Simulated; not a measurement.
LaAlO₃ (cubic perovskite, Pm-3m) under volume change, the unnamed program at the HSE06 level (PAW), scaled uniformly.

```tsv
V (Å³/atom)	E − E(relaxed) (meV/atom)	P (GPa)	gap on the k-mesh (eV)
9.799	68.5	24.49	5.08
10.122	28.8	15.02	5.01
10.445	6.9	6.93	4.94
10.768	0.0	0.03	4.88
11.091	(withheld)	(withheld)	(withheld)
11.414	(withheld)	(withheld)	(withheld)
11.737	49.7	-15.27	4.69
```

**Question.** What belongs in the gaps?

**Answer.** 
- 11.091, E − E(relaxed) (meV/atom): 6.1
- 11.091, P (GPa): -5.89
- 11.091, gap on the k-mesh (eV): 4.81
- 11.414, E − E(relaxed) (meV/atom): 23.2
- 11.414, P (GPa): -10.95
- 11.414, gap on the k-mesh (eV): 4.75

**Question.** What does a third-order Birch–Murnaghan fit give for V₀, B₀ and B′?

**Answer.** V₀ = 10.77 Å³/atom, B₀ = 213 GPa, B′ = 4.2.

**Question.** How does the gap respond to pressure near equilibrium?

**Answer.** dE_g/d ln V ≈ -2.2 eV, so dE_g/dP = −(dE_g/d ln V)/B₀ ≈ 10 meV/GPa (for the gap sampled on this mesh).

This is a known high-temperature phase of the composition, computed here without thermal motion (static lattice). Symmetry was held in the HSE06 relaxation; its stability against distortions is not shown here. Spin–orbit coupling is left out wherever it is not named.

Potentials: the later of the program's two PAW sets.
